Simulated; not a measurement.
Computed properties of SiOs

SiOs:
```
SiOs
1.0
    2.91927     0.00000     0.00000
    0.00000     2.91927     0.00000
    0.00000     0.00000     2.91927
Si Os
1 1
Direct
  0.50000   0.50000   0.50000
  0.00000   0.00000   0.00000
```

Space group Pm-3m (No. 221), CsCl type; conventional cell a = b = c = 2.919 Å, α = β = γ = 90.00°.

Method: LDA in a plane-wave PAW code. Geometry: relaxed at this level of theory. Other levels are named where they apply.

### Cell and energy

| Quantity | Result |
|---|---|
| Volume per atom | 12.44 Å³ |
| Density | 14.57 g/cm³ |
| Formation energy from the elements (no fitted shifts) | -0.40 eV/atom |

### Electronic structure

| Quantity | Result |
|---|---|
| Electronic character | metallic (no gap) |
| Density of states at the Fermi level | 0.12 states/eV per atom (mean over ±0.08 eV) |

### Mechanics

| Property | Value |
|---|---|
| Bulk modulus (Birch–Murnaghan fit) | 318 GPa |
| Pressure derivative B′ | 4.7 |
| Elastic constants (relaxed ions, GPa) | C11 = 629, C12 = 167, C44 = 107 |
| Mechanical stability | stable (all eigenvalues of C positive) |
| Hill bulk and shear moduli | 321 and 147 GPa |
| Young's modulus | 382 GPa |
| Poisson's ratio | 0.30 |
| Debye temperature from the elastic constants | 456 K |

### Phonons

| Property | Result |
|---|---|
| Highest zone-centre frequency | 244 cm⁻¹ |
| Zone-centre stability | no imaginary mode at Γ |
| Dynamical stability on the path | stable (no imaginary branch) |
| Zero-point energy | 43.9 meV/atom |
| Vibrational entropy at 300 K | 26.0 J/(K·mol of atoms) |

The first step of the workflow began from a Materials Project structure, measured or hypothetical; the Crystallography Open Database copy checked does not list it. COD files the formula under space group No. 198. Its standing as an ambient phase is unchecked. The LDA relaxation kept the symmetry of its start. No spin polarisation was allowed. As this level gives no gap, shear constants depend on the k-mesh and smearing (Fermi–Dirac, 0.1 eV here). As this level gives no gap, phonon frequencies hold no LO–TO term and depend on the k-mesh and smearing (Fermi–Dirac, 0.1 eV here). The references are the lowest solids computed at this level, not always the standard phases. Spin–orbit coupling is left out wherever it is not named.

Potentials: the later of the program's two PAW sets.
